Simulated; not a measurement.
A: TiSi$_{2}$ (C54 type, space group Fddd), a = 4.8062 Å, b = 8.2647 Å, c = 8.5654 Å, α = β = γ = 90.00°
B: LiNbO₃ (LiNbO3 type, space group R3c), a = 5.190 Å, b = 5.190 Å, c = 14.016 Å, α = 90.00°, β = 90.00°, γ = 120.00°
C: Sc (hcp, Mg type), a = 3.3194 Å, b = 3.3194 Å, c = 5.1664 Å, α = 90.00°, β = 90.00°, γ = 120.00°
D: VBiO$_{4}$ (scheelite type, space group I4_1/a), a = 5.1663 Å, b = 5.1663 Å, c = 11.7794 Å, α = 90.00°, β = 90.00°, γ = 90.00°
E: hypothetical ZnCu2GeS4 (kesterite type, space group I-4), a = b = 5.360 Å, c = 10.650 Å, α = β = γ = 90.00°

Scan: energy against volume (even scaling of the relaxed cell, symmetry kept). One method and one kind of scan serve all of them; meshes and ranges differ. All were relaxed with their symmetry unable to fall. LiNbO3 is run without spin polarisation. Sc is run without spin polarisation. Spin-orbit coupling is left out. This is one of several known forms of VBiO4; the measured ambient cells at hand have space group No. 15 or 60. TiSi2 is run without spin polarisation. VBiO4 is run without spin polarisation. ZnCu2GeS4 is run without spin polarisation. ZnCu2GeS4 was placed on the kesterite prototype; in this space group it isn't among the measured cells at hand, so it is a hypothetical phase, unless it forms under other conditions. At some points atoms come closer than 0.75 of their covalent radii's sum; values there are unchecked.

### Question
Put the candidates in order of bulk modulus at fixed cell shape (fitted), lowest first, for PBE (plane waves to 420 eV, PAW, scalar-relativistic).

### Answer
C (54.3 GPa), E (72.8 GPa), B (102 GPa), D (124 GPa), A (143 GPa)

(A scan under strain: stresses follow from slopes of the energy per volume, elastic moduli from its curvatures.)
